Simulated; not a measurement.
PrN:
```yaml
crystal:
  lattice:
    - [0.00000, 2.48466, 2.48466]
    - [2.48466, 0.00000, 2.48466]
    - [2.48466, 2.48466, 0.00000]
  atoms:
    - { symbol: Pr, position: [0.50000, 0.50000, 0.50000] }
    - { symbol: N, position: [0.00000, 0.00000, 0.00000] }
```
The run is spin-polarised; directions of the spins, atom by atom: ↑ 0.

Relaxed with PBEsol. Special points in fractions of this cell's reciprocal vectors: Γ (0.000, 0.000, 0.000); X (0.500, 0.000, 0.500); U (0.625, 0.250, 0.625); K (0.375, 0.375, 0.750); L (0.500, 0.500, 0.500); W (0.500, 0.250, 0.750).

**Question.** List the band energies nearest the Fermi level at these points for the unnamed program at the PBEsol level (PAW).

**Answer.** In eV from the Fermi level; about four levels below and three above (degenerate sets whole), none deeper than 8.9 eV; points with the same levels are listed once.

```csv
k,below,above
Γ ↑,-1.94 -1.94 -1.94 -0.18,0.31 0.31 0.31
X ↑,-1.50 -1.50 -1.36 -0.74 -0.07,0.18 0.18 0.26
U ↑,-2.23 -1.16 -0.38 -0.08,0.20 0.23 0.23
L ↑,-3.39 -3.39 -0.10 -0.10,0.06 0.32 0.40 0.40
W ↑,-1.41 -1.41 -0.17 -0.17,0.20 0.20 0.41
Γ ↓,-1.78 -1.78 -1.78,0.79 1.74 1.74 1.74
X ↓,-1.29 -1.29 -0.82 -0.72,1.17 1.32 1.37 1.37
U ↓,-2.55 -2.19 -1.09,0.49 1.10 1.29
L ↓,-4.41 -3.40 -3.40,0.98 1.18 1.18
W ↓,-3.17 -1.30 -1.30,0.88 0.88 1.32 1.32
```

Space group Fm-3m (rock salt). The workflow started from a Materials Project entry (that database holds measured and hypothetical structures alike); the Crystallography Open Database files this formula in space group No. 225, but the cells were not matched. Whether it is the stable phase at ambient conditions was not checked. The cell was relaxed with PBEsol under the symmetry of its start; whether a distortion lowers the energy is not shown. Spin order of the final state: ferromagnetic, chosen from 3 collinear starts compared on coarse meshes (ties went to the first, and starts can fall back to one state), not a proven ground state. Caveat: open 4f shells can settle in a state that is not the lowest. No Hubbard U is applied. Scalar-relativistic: spin–orbit coupling is off unless named, which matters more the heavier the elements.

Potentials: the later of the program's two PAW sets.
